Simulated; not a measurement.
Input and command of a plane-wave DFT calculation:

```yaml
crystal:
  lattice:
    - [3.2672664824, 0.0, 0.0]
    - [-1.6336332412, 2.8295357747, 0.0]
    - [0.0, 0.0, 3.1867237727]
  atoms:
    - { symbol: Ti, position: [0.0, 0.0, 0.0] }
    - { symbol: P, position: [0.6666666667, 0.3333333333, 0.5] }
basis:
  ecutwfc: 420
kpoints:
  mp_grid: { grid: [6, 6, 6] }
hamiltonian:
  xc: pbe
scf:
  occupations: { method: gaussian, width: 0.1 }
  lower_state_search: "off"
output:
  forces: true
  stress: true
  eigenvalues: true
```

```bash
dft run input.yaml --threads 1 --pin off --max-ram 2560MiB --backend cpu --events-out ev --progress --plain --runs-dir out
```

Processor: AMD EPYC 9B45 (Zen 5), 1 thread, on a host shared with other jobs.

Problem. Estimate time, memory and problem size.

Solution. About 0.46 s on 1 thread of AMD EPYC 9B45 (Zen 5), with other jobs on the host, peak memory 0.35 GiB. It solves 13 bands at 28 k points (the mesh reduced by the symmetry that the task leaves, which can be less than the crystal's) with about 599 plane waves, in 6 SCF iterations.
